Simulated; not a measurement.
**Question.** Monolayer Ga (flat triangular-type, P6/mmm in the vacuum cell, 1 atoms) is relaxed with r²SCAN+D4 (plane waves, PAW). What in-plane lattice constant results?

**Answer.** a = 2.667 Å.

Electronic character: metallic. Work function: 4.44 eV. Gap with spin–orbit coupling: none.

The layer was typed in or built on a layer type; whether it exists free-standing was not checked. It is flat by the symmetry kept. The r²SCAN+D4 relaxation kept the symmetry of its start; whether a distortion lowers the energy is not shown. The pairwise dispersion correction was not fitted to metals. Spin–orbit coupling is left out wherever it is not named.

Potentials: the later of the program's two PAW sets.
